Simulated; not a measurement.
**SiMo₃: field gradients at two levels of theory**

Cell: a COD entry, whose atoms a relaxation with PBE at fixed cell left in place.

Space group Pm-3n (No. 223); a = 4.8930 Å.

| site | Wyckoff | site symmetry | x | y | z |
| --- | --- | --- | --- | --- | --- |
| Si | 2a | m-3. | 0.0000 | 0.0000 | 0.0000 |
| Mo | 6c | -4m.2 | 0.2500 | 0.0000 | 0.5000 |

One atom of each set is listed.

First run. Level of theory: DFT, PBE, plane waves and PAW, scalar-relativistic, 420 eV cutoff, Γ-centred 10×10×10 k-points, Fermi–Dirac smearing 0.05 eV.

```tsv
site	V_zz (10²¹ V/m²)	η
Mo	3.91	0.00
```

Second run. The same atoms and settings, except that the functional is PBEsol.

**Question.** What does the second run give?

**Answer.** 

```tsv
site	V_zz	η	change of V_zz
Mo	3.77	0.00	-0.14
```

The largest change of V_zz is on Mo, from 3.91 to 3.77. In per cent, |V_zz| changes by -3 on Mo (all sites that start above 2). Sites without a gradient aren't listed.

With no gap above 0.1 eV, as in a metal, the gradients can converge slowly in k. Without spin–orbit coupling (the program notes it for Mo) the gradients can shift by some per cent, and by up to a factor of two, as the program warns.
For the second run: At this cell the PBEsol pressure is -5 GPa, so with PBEsol the cell would shrink if it were relaxed.

Cost: of two timed runs behind this (inputs of 8 atoms), the shorter needed 13 s of wall time and the longer 15 s, on one thread of Intel Xeon 6975P-C (Granite Rapids). Launch command: `dft run input.yaml --threads 1 --pin off --max-ram 3072MiB --backend cpu --events-out ev --progress --plain --runs-dir out`. The hosts were shared with other jobs. The program was a development build.
